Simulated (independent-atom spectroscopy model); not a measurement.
**X-ray reflectivity of CdTe / NbN / WSe₂ / SiO₂**

Simulated: specular X-ray reflectivity by Parratt recursion with Névot-Croce roughness and Henke factors; no beam divergence or background; θ is the grazing angle of incidence, not 2θ. Photon energy 10000 eV; layers from the top.

```tsv
layer	density (g/cm³)	thickness (nm)	roughness of its top (nm)
CdTe	5.07	44.4	0.14
NbN	7.39	5.84	0.62
WSe₂	7.92	5.54	0.48
SiO₂	2.2	substrate	0.27
```

```tsv
θ (°)	log₁₀ R
0.06	-0.02
0.07	-0.02
0.08	-0.02
0.09	-0.03
0.1	-0.03
0.11	-0.04
0.12	-0.04
0.13	-0.04
0.14	-0.05
0.15	-0.05
0.16	-0.06
0.17	-0.07
0.18	-0.08
0.19	-0.09
0.2	-0.10
0.21	-0.12
0.22	-0.15
0.23	-0.21
0.24	-0.34
0.25	-0.58
0.26	-0.55
0.27	-0.93
0.28	-1.33
0.29	-0.72
0.3	-0.77
0.31	-1.43
0.32	-1.91
0.33	-1.03
0.34	-0.95
0.35	-1.25
0.36	-2.29
0.37	-2.07
0.38	-1.50
0.39	-1.46
0.4	-1.72
0.41	-2.13
0.42	-2.16
0.43	-2.04
0.44	-2.17
0.45	-2.39
```

The reflectivity stays below one half from 0.24° on. Away from its ends the grid shows 5 minima deeper than 0.02 in log₁₀ R, and log₁₀ R is -2.4 at 0.45°.
